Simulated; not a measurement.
According to the unnamed program at the PBEsol level (PAW), TiO2 in the monoclinic phase (P2_1/c; Ti on 4e, O on 4e, O on 4e) relaxes to a = 4.781 Å, b = 4.862 Å, c = 5.003 Å, β = 100.1°. Against the elements it lies at -3.06 eV/atom, with no fitted shifts.

The Kohn–Sham gap is 2.25 eV (indirect). The screened hybrid HSE06 puts the gap at 3.79 eV. The electron mass is 1.2, 1.5, 6.7 mₑ (principal values). The hole mass is 0.54, 1.7, 3.2 mₑ (principal values).

The elastic constants imply a Debye temperature near 734 K. Born charges are Ti +5.46, O -2.84 to -2.62 e. Without the LO–TO term the highest mode at Γ lies at 780 cm⁻¹.

The first step of the workflow began from a Materials Project structure, measured or hypothetical; the Crystallography Open Database files this formula in space group No. 14, but the cells were not matched. It is not the phase usual at ambient conditions (space group No. 61, 136, 141). The cell was relaxed with PBEsol under the symmetry of its start; its stability against distortions is not shown here. The run is not spin-polarised. The references are the lowest solids computed at this level, not always the standard phases (solids in place of the gases).

Potentials: the earlier of the program's two PAW sets. The files were generated under PBE; for other functionals the program regenerates the frozen cores, and for LDA and PBEsol the local potential too.
